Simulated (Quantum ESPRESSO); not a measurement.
```
MoSr2ZnO6
1.0
    0.00000     4.02324     4.02324
    4.02324     0.00000     4.02324
    4.02324     4.02324     0.00000
Sr Zn Mo O
2 1 1 6
Direct
  0.25000   0.25000   0.25000
  0.75000   0.75000   0.75000
  0.50000   0.50000   0.50000
  0.00000   0.00000   0.00000
  0.75898   0.24102   0.75898
  0.24102   0.75898   0.24102
  0.75898   0.24102   0.24102
  0.24102   0.75898   0.75898
  0.75898   0.75898   0.24102
  0.24102   0.24102   0.75898
```
Geometry: a computed entry of the Materials Project; it was not checked against measured cells. It is Sr2ZnMoO6 in Fm-3m; whether this form has been observed was not checked. Stability against distortions was not tested. Forces on the atoms reach 0.48 eV/Å at this level. The run has no spin polarisation.

A lattice sum over point charges, one formal value an element (Sr +2, Zn +2, Mo +6, O -2), with no Sternheimer factor, costs far less than a self-consistent run. Taken along the main axis of each site's self-consistent tensor, it gives:

```csv
site,"V along that axis, point charges (a.u.)"
"O (atoms 5, 6, 7, 8, 9, 10)",0.213
```

Task: How do the values of PBE PAW (JTH datasets; density from pw.x of a modified build of Quantum ESPRESSO, gradients reconstructed from it by a script) compare?

Result: 
```json
[
 {"site": "O", "Vzz, PAW (a.u.)": "0.231", "PAW over point charges": "1.1"}
]
```
  Cores are frozen. Against all-electron runs on small test molecules, this scheme's |Vzz| missed by −2 to +6 % on O.
